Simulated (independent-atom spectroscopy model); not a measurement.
Electron mean free paths of NdGe₂Pd₂

Material: NdGe₂Pd₂, density 8.82 g/cm³ (from a DFT-relaxed cell). Computed with TPP-2M (inelastic) and free-atom Dirac partial waves (elastic, transport); the effective attenuation length for overlayers is L = λ(1 − 0.738 ω) with albedo ω = λ/(λ + λ_tr). The TPP-2M gap parameter is set to 0, which shortens the paths if the solid is an insulator. Both formulas are extrapolated above 2 keV.

TPP-2M valence count per formula unit: 37; free-electron plasmon energy 23.2 eV.

```
energy (eV)  inelastic λ (nm)  elastic (nm)  transport (nm)  albedo  attenuation length (nm)
        200             0.602         0.381            1.12   0.349                    0.447
        300             0.751         0.463            1.33   0.360                    0.551
        500              1.04         0.593            1.93   0.350                    0.772
       1000              1.71         0.836            3.93   0.303                     1.32
       1200              1.96         0.918            4.89   0.286                     1.54
       1570              2.40          1.06            6.79   0.261                     1.94
       5000              6.09          2.02            33.3   0.154                     5.39
       8500              9.47          2.82            74.1   0.113                     8.68
```
